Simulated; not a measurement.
One crystal and one scan (scan of one atom of the cell) at two levels, PBE-D3(BJ) (plane waves to 420 eV, PAW, scalar-relativistic) and r2SCAN+rVV10 (plane waves to 500 eV, PAW, scalar-relativistic), each from its own relaxed cell and on its own mesh. The cell shown is that of PBE-D3(BJ).

Starting cell, ZrS₂ (CdI2 type):

```xyz
3
Lattice="3.6348 0.0000 0.0000 -1.8174 3.1478 0.0000 0.0000 0.0000 5.7197" Properties=species:S:1:pos:R:3 pbc="T T T"
Zr     0.0000     0.0000     0.0000
S      0.0000     2.0986     1.4604
S      1.8174     1.0493     4.2592
```

In each cell atom 3 (S, nearest neighbour Zr at 2.557 Å; its periodic images, 3.6 Å or more away, move with it) moves by s·(0.000, 0.000, 1.000) (along Cartesian z), the rest being held.

The energy includes the smearing's −TS. ZrS2 is run without spin polarisation. ZrS2 was relaxed with its symmetry unable to fall. As the smearing reaches across the gap at some points, energies and forces of such displacements shift with the k mesh and the smearing. Both scans cover s from -0.770 to 0.770 Å.

ΔE (meV/cell), each from the undisplaced structure of its own level:

```csv
s (Å),PBE-D3(BJ),r2SCAN+rVV10
-0.770,2178,2256
-0.616,1504,1552
-0.462,905,929
-0.308,425,withheld
-0.154,111,113
0.000,0,0
0.154,118,120
0.308,481,486
0.462,1089,1096
0.616,1923,1927
0.770,2938,2931
```

Q: Estimate the r2SCAN+rVV10 value at -0.308 from the PBE-D3(BJ) value there and the ratio of the two levels in the two nearest given rows on that side of the minimum.

A: At -0.154 and -0.462 the ratio r2SCAN+rVV10/PBE-D3(BJ) averages 1.022, which gives 1.022 × 425 = 434 meV/cell. The calculation gives 434 meV/cell, +2.1 % against PBE-D3(BJ).

(For displaced atoms, the force is minus the slope of the energy, and its curvature is a force constant, which sets phonon frequencies.)
